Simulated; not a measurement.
BeAlNO in space group P3m1 (No. 156; Al on 1b, Be on 1c, O on 1b, N on 1c) under volume change, r²SCAN in a plane-wave PAW code, shape and atoms relaxed at each volume.

| V (Å³/atom) | E − E(relaxed) (meV/atom) | P (GPa) | gap on the k-mesh (eV) |
|---|---|---|---|
| 8.135 | ___ | ___ | ___ |
| 8.404 | ___ | ___ | ___ |
| 8.672 | 5.3 | 6.49 | 5.42 |
| 8.940 | 0.0 | 0.01 | 5.21 |
| 9.208 | 4.8 | -5.61 | 5.01 |
| 9.476 | 18.4 | -10.48 | 4.82 |
| 9.745 | 39.5 | -14.71 | 4.63 |

Q: Some entries are withheld; supply them.

A: 
- 8.404, E − E(relaxed) (meV/atom): 22.3
- 8.404, P (GPa): 13.96
- 8.404, gap on the k-mesh (eV): 5.64
- 8.135, E − E(relaxed) (meV/atom): 52.7
- 8.135, P (GPa): 22.57
- 8.135, gap on the k-mesh (eV): 5.88

Q: What does a third-order Birch–Murnaghan fit give for V₀, B₀ and B′?

A: V₀ = 8.94 Å³/atom, B₀ = 201 GPa, B′ = 3.7.

Q: How does the gap respond to pressure near equilibrium?

A: dE_g/d ln V ≈ -6.9 eV, so dE_g/dP = −(dE_g/d ln V)/B₀ ≈ 34 meV/GPa (for the gap sampled on this mesh).

The start of the workflow was typed in or built on a structure type; neither database checked (COD, Materials Project) lists it. Whether it is the stable phase at ambient conditions was not checked. The r²SCAN relaxation kept the symmetry of its start; its stability against distortions is not shown here.

Potentials: the earlier of the program's two PAW sets. The files were generated under PBE; for other functionals the program regenerates the frozen cores, and for LDA and PBEsol the local potential too.
